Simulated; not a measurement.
Computed with an electronic-structure code, DFT PBE, scalar-relativistic, plane waves, PAW. Settings: cutoff 420 eV, Γ-centred meshes spaced at most about 0.3 Å⁻¹, and about 0.25 Å⁻¹ or finer for metals (2π included), Gaussian smearing. No spin polarisation.

Each guess is relaxed in cell and atoms at zero pressure, on a coarse mesh first where it starts far from rest and then on a converged one. The steps can't lower the symmetry of the start, but it can rise. Energies are static (0 K, no zero-point motion).

Two unrelaxed guesses for TaTlO₂:

A.

```yaml
crystal:
  lattice:
    - [3.01347, 0.00000, 0.00000]
    - [-1.50674, 2.60974, 0.00000]
    - [0.00000, 0.00000, 8.02538]
  atoms:
    - { symbol: Ta, position: [0.00000, 0.00000, 0.50000] }
    - { symbol: Tl, position: [0.66667, 0.33333, 0.00000] }
    - { symbol: O, position: [0.66667, 0.33333, 0.67589] }
    - { symbol: O, position: [0.66667, 0.33333, 0.32411] }
```

B.

```yaml
crystal:
  lattice:
    - [3.30595, 0.00000, 0.00000]
    - [-1.65298, 2.86304, 0.00000]
    - [0.00000, 0.00000, 8.32366]
  atoms:
    - { symbol: Ta, position: [0.00000, 0.00000, 0.50000] }
    - { symbol: Tl, position: [0.00000, 0.00000, 0.00000] }
    - { symbol: O, position: [0.33333, 0.66667, 0.50000] }
    - { symbol: O, position: [0.66667, 0.33333, 0.50000] }
```

Question: Which guess leads to the lower structure, and by how much?

Answer: A ends lower, by 0.58 eV/atom. A: P-6m2 at 15.8 Å³/atom → P-6m2 at 15.6 Å³/atom; B: P6/mmm at 19.7 Å³/atom → P6/mmm at 18.1 Å³/atom. Counting O atoms around Ta and Tl (those within 1.25 times the shortest such distance or 1.15 times the sum of covalent radii; the shortest distance is added where it is long for a bond), the end of A has Ta 6, Tl 2 from 2.7 Å and the end of B has Ta 6, Tl 12 from 3.8 Å. End of A. Conventional cell: a = 3.039 Å, c = 7.819 Å. Around Ta lie 6 O at 2.13 Å and 6 Ta at 3.04 Å; Tl is surrounded by 2 O at 2.70 Å and 6 Tl at 3.04 Å; around O lie 3 Ta at 2.13 Å, 1 O at 2.42 Å and 1 Tl at 2.70 Å. End of B. Conventional cell: a = 3.669 Å, c = 6.216 Å. Around Ta lie 6 O at 2.12 Å and 2 Tl at 3.11 Å; Tl has 2 Ta at 3.11 Å; around O lie 3 O at 2.12 Å and 3 Ta at 2.12 Å.

Ends held by symmetry can be saddle points. These runs have no spin–orbit coupling, which can matter for Ta and Tl.
